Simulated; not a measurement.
# Perturbing Cs₃CdBr₅

Base: a computed structure from the Materials Project (it need not be an observed phase), ions relaxed with PBE at fixed cell.

```
Cs Cd Br
1.0
    -4.82907    4.82907    7.98558
     4.82907   -4.82907    7.98558
     4.82907    4.82907   -7.98558
Cs Cd Br
6 2 10
Cartesian
  6.3473 1.5182 0.0000
  -1.5182 3.3109 7.9856
  3.3109 1.5182 7.9856
  1.5182 3.3109 0.0000
  0.0000 0.0000 11.9784
  0.0000 0.0000 3.9928
  4.8291 0.0000 3.9928
  0.0000 4.8291 3.9928
  1.4628 6.2919 2.4029
  3.3663 -1.4628 10.3885
  3.3663 1.4628 2.4029
  1.4628 3.3663 10.3885
  3.3663 -1.4628 5.5827
  1.4628 6.2919 -2.4029
  1.4628 3.3663 5.5827
  3.3663 1.4628 -2.4029
  0.0000 0.0000 0.0000
  0.0000 0.0000 7.9856
```

Atom numbers follow the list; atoms alike are taken as one site, whose name carries the number of the first.

Level of theory: DFT, PBE, plane waves and PAW, scalar-relativistic, 420 eV cutoff, Γ-centred 4×4×4 k-points, Fermi–Dirac smearing 0.02 eV.

Gradients in 10²¹ V/m²:

| site | atoms | V_zz base | η base | V_zz variant | η variant |
| --- | --- | --- | --- | --- | --- |
| Cs1 | 1, 2 | -6.07 | 0.14 | -6.86 | 0.06 |
| Cs3 | 3, 4 | -6.07 | 0.14 | -5.30 | 0.40 |
| Cs5 | 5, 6 | -2.18 | 0.00 | -2.15 | 0.22 |
| Cd | 7, 8 | -1.90 | 0.00 | -1.86 | 0.03 |
| Br9 | 9, 10, 13, 14 | 23.4 | 0.00 | 23.5 | 0.03 |
| Br11 | 11, 12, 15, 16 | 23.4 | 0.00 | 23.2 | 0.03 |
| Br17 | 17, 18 | 0.56 | 0.00 | -0.68 | 0.75 |

Question: Which change was made?
A. volume scaled by 1.06, ions relaxed
B. xy engineering shear strain of +4 %, ions relaxed
C. volume scaled by 0.95, ions relaxed
D. atom 18 (Br) moved by 0.15 Å along (-0.011, 0.082, 0.125) Å

Answer: B. It leaves 7 symmetry-distinct sites where the base has 5, which no other option does. The largest change of V_zz along a kept axis is on Cs1, from -6.07 to -6.86. In per cent, |V_zz| changes by -13 to +13 on Cs, -2 on Cd, -1 to 0 on Br (all sites that start above 0.5, bar those whose gradient vanishes or changes sign or whose main axis turns by over 40°). Where |V_zz| stays above 0.1 and the axes keep their order, η moves most on Cs3, from 0.14 to 0.40. On Br17 the largest principal value lies along another axis in the second run, so the two V_zz can't be compared directly.

Without spin–orbit coupling (the program notes it for Cd and Cs) the gradients can shift by some per cent, and by up to a factor of two, as the program warns.

Timing: 5 timed runs behind this (inputs of 18 atoms) needed 96 s to 4.2 min of wall time each (median 1.9 min), on 2 threads of Arm Neoverse V1. Launch command: `dft run input.yaml --threads 2 --pin off --max-ram 5120MiB --backend cpu --events-out ev --progress --plain --runs-dir out`. The hosts were shared, so the times are rough. The program was a development build.
